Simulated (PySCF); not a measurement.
A molecule has these computed properties:

```
Item                                                                                                   Result
-------------------------------------------------------------------------------------------------  ----------
orbital gap (M06-2X/def2-TZVPD, PySCF; gas phase, geometry B3LYP-D3(BJ)/def2-TZVP)                    5.42 eV
highest occupied level (PBE/def2-TZVPD, PySCF; gas phase, geometry B3LYP-D3(BJ)/def2-TZVP)           -5.77 eV
mean static polarisability (PBE/def2-TZVPD, PySCF; gas phase, geometry B3LYP-D3(BJ)/def2-TZVP)     91.2 bohr³
dipole moment (M06-2X/def2-TZVPD, PySCF; gas phase, geometry B3LYP-D3(BJ)/def2-TZVP)                   4.17 D
highest occupied level (M06-2X/def2-TZVPD, PySCF; gas phase, geometry B3LYP-D3(BJ)/def2-TZVP)        -7.79 eV
orbital gap (PBE/def2-TZVPD, PySCF; gas phase, geometry B3LYP-D3(BJ)/def2-TZVP)                       1.97 eV
mean static polarisability (M06-2X/def2-TZVPD, PySCF; gas phase, geometry B3LYP-D3(BJ)/def2-TZVP)  86.3 bohr³
dipole moment (PBE/def2-TZVPD, PySCF; gas phase, geometry B3LYP-D3(BJ)/def2-TZVP)                      3.24 D
```

**Question.** To which candidate do these values belong?
A. ClPb+ (SMILES [Cl][Pb+])
B. HIPb (SMILES [I][PbH])
C. BI2+ (SMILES I[B+]I)
D. HBeIO (SMILES [OH][Be][I])

**Answer.** B, HIPb (SMILES [I][PbH]). The others differ: ClPb+ (SMILES [Cl][Pb+]) has highest occupied level -13.37 eV (PBE/def2-TZVPD, PySCF) and mean static polarisability 42.6 bohr³ (PBE/def2-TZVPD, PySCF); BI2+ (SMILES I[B+]I) has highest occupied level -12.65 eV (PBE/def2-TZVPD, PySCF) and orbital gap 4.04 eV (PBE/def2-TZVPD, PySCF); HBeIO (SMILES [OH][Be][I]) has orbital gap 5.36 eV (PBE/def2-TZVPD, PySCF; gas phase, geometry r2SCAN-D4/def2-TZVP) and highest occupied level -6.72 eV (PBE/def2-TZVPD, PySCF; gas phase, geometry r2SCAN-D4/def2-TZVP).
